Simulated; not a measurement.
MnF₂:
```
MnF2
1.0
    3.49043    -3.49043     0.00000
    3.49043     3.49043     0.00000
    0.00000     0.00000     3.32089
Mn F
2 4
Direct
  0.50000   0.50000   0.50000
  0.00000   0.00000   0.00000
  0.69651   0.30349   0.00000
  0.30349   0.69651   0.00000
  0.19651   0.19651   0.50000
  0.80349   0.80349   0.50000
```
The run started spin-polarised and ended antiferromagnetic, with opposite moments on the two Mn atoms.

Relaxed with PBE. Special points in fractions of this cell's reciprocal vectors: Γ (0.000, 0.000, 0.000); Y (-0.500, 0.500, 0.000); C0 (-0.500, 0.500, 0.000); Σ0 (0.500, 0.500, 0.000); Z (0.000, 0.000, 0.500); A0 (0.500, 0.500, 0.500); E0 (-0.500, 0.500, 0.500); T (-0.500, 0.500, 0.500); S (0.000, 0.500, 0.000); R (0.000, 0.500, 0.500).

Task: List the band energies nearest the valence-band maximum at these points for PBE (plane waves, PAW).

Result: In eV from the valence-band maximum; about four levels below and three above (degenerate sets whole), none deeper than 8.9 eV; points with the same levels are listed once.

| k | below | above |
|---|---|---|
| Γ ↑ | -1.38 -1.21 -0.37 -0.06 | 2.24 2.63 3.12 3.13 |
| Y ↑ | -1.37 -1.14 -0.53 -0.05 | 2.70 3.11 3.12 |
| Z ↑ | -1.36 -1.12 -0.49 -0.24 | 2.89 2.94 3.05 |
| A0 ↑ | -1.38 -1.22 -0.51 -0.09 | 2.87 2.92 3.12 |
| S ↑ | -1.33 -1.19 -0.09 0.00 | 2.64 3.08 3.09 |
| R ↑ | -1.38 -1.22 -0.59 -0.06 | 2.87 2.93 3.11 |

Space group P4_2/mnm (rutile). Symmetry was held in the PBE relaxation, as lowered by the spin order. Spin order of the final state: antiferromagnetic, chosen from 5 collinear starts compared on coarse meshes (ties went to the first, and starts can fall back to one state), not a proven ground state. No Hubbard U is applied. Point labels and valley counts follow the cell and symmetry of the run, lower than the named group.

Potentials: the later of the program's two PAW sets.
